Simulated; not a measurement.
BSb₂As₃ and its competing phases

Theory: DFT PBE, scalar-relativistic, plane waves, PAW. All cells share a 420 eV cutoff and Γ-centred k meshes spaced at most about 0.3 Å⁻¹ (about 0.25 or finer for metals, 2π included). No spin polarisation.

The zero of energy is the elements' standard structures at the same level; no fitted shifts are applied.

Temperature and zero-point effects are left out. No dispersion correction is applied, so the spacing and binding between layers, chains or molecules are poorly described (BSb2As3 P6/mmm). Spin–orbit coupling, which can matter for Sb, is left out. The reference form of As is held partly by dispersion forces, which this level lacks.

The competitors are the elements and 3 reference phases of this chemical system (from databases or known types: B6As, BAs, SbAs), relaxed at the same level; other known phases may be missing.

The candidate was reached from: random cell.

```cif
data_structure
_symmetry_space_group_name_H-M 'P6/mmm'
_symmetry_Int_Tables_number 191
_cell_length_a 5.5124
_cell_length_b 5.5124
_cell_length_c 8.4301
_cell_angle_alpha 90.000
_cell_angle_beta 90.000
_cell_angle_gamma 120.000
_cell_volume 221.85
loop_
_atom_site_label
_atom_site_type_symbol
_atom_site_symmetry_multiplicity
_atom_site_Wyckoff_symbol
_atom_site_fract_x
_atom_site_fract_y
_atom_site_fract_z
_atom_site_occupancy
B1 B 1 b 0.00000 0.00000 0.50000 1
Sb1 Sb 2 e 0.00000 0.00000 0.25227 1
As1 As 3 g 0.50000 0.00000 0.50000 1
```

Question: Where does it stand against these competitors?

Answer: Not stable. Its formation energy is 0.939 eV/atom. The lowest competing mixture at this composition is this:

```tsv
phase	space group	source	share of atoms	ΔE_f (eV/atom)
As	-	element	0.1389	-0.0005
B6As	R-3m (No. 166)	Materials Project	0.1944	-0.174
SbAs	R3m (No. 160)	Materials Project	0.6667	-0.010
```

The lowest database cell of As (-0.0005) lies slightly below the reference, hence the non-zero entry.

The mixture lies at -0.041 eV/atom, and the candidate lies 0.98 eV/atom above it. The candidate matches no cell in the subsets of the Crystallography Open Database and the Materials Project at hand. A phase this far over the hull is unlikely to be made.
